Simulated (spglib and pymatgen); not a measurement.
Space group R3m, hexagonal axes (No. 160); a = 3.8080 Å, b = 3.8080 Å, c = 37.3729 Å, α = 90.00°, β = 90.00°, γ = 120.00°

| atom | site | symmetry | x | y | z |
|---|---|---|---|---|---|
| Zn | 3a | 3m | 0.0000 | 0.0000 | 0.5833 |
| Zn | 3a | 3m | 0.0000 | 0.0000 | 0.9999 |
| Zn | 3a | 3m | 0.0000 | 0.0000 | 0.4166 |
| Zn | 3a | 3m | 0.0000 | 0.0000 | 0.1667 |
| S | 3a | 3m | 0.0000 | 0.0000 | 0.3541 |
| S | 3a | 3m | 0.0000 | 0.0000 | 0.1042 |
| S | 3a | 3m | 0.0000 | 0.0000 | 0.5209 |
| S | 3a | 3m | 0.0000 | 0.0000 | 0.9374 |

**Question.** List all atoms of the conventional cell, with the Zn heights rounded to the nearest twelfth of c.

**Answer.** 24 atoms, in fractional coordinates:

```csv
atom,x,y,z
Zn,0.0000,0.0000,0.5833
Zn,0.3333,0.6667,0.2500
Zn,0.6667,0.3333,0.9167
Zn,0.0000,0.0000,0.0000
Zn,0.3333,0.6667,0.6667
Zn,0.6667,0.3333,0.3333
Zn,0.0000,0.0000,0.4167
Zn,0.3333,0.6667,0.0833
Zn,0.6667,0.3333,0.7500
Zn,0.0000,0.0000,0.1667
Zn,0.3333,0.6667,0.8333
Zn,0.6667,0.3333,0.5000
S,0.0000,0.0000,0.3541
S,0.3333,0.6667,0.0208
S,0.6667,0.3333,0.6874
S,0.0000,0.0000,0.1042
S,0.3333,0.6667,0.7709
S,0.6667,0.3333,0.4375
S,0.0000,0.0000,0.5209
S,0.3333,0.6667,0.1876
S,0.6667,0.3333,0.8542
S,0.0000,0.0000,0.9374
S,0.3333,0.6667,0.6041
S,0.6667,0.3333,0.2707
```

Coordinates from mp-555410 of the Materials Project (computed, not measured). Analysis: spglib and pymatgen, 0.01 Å.
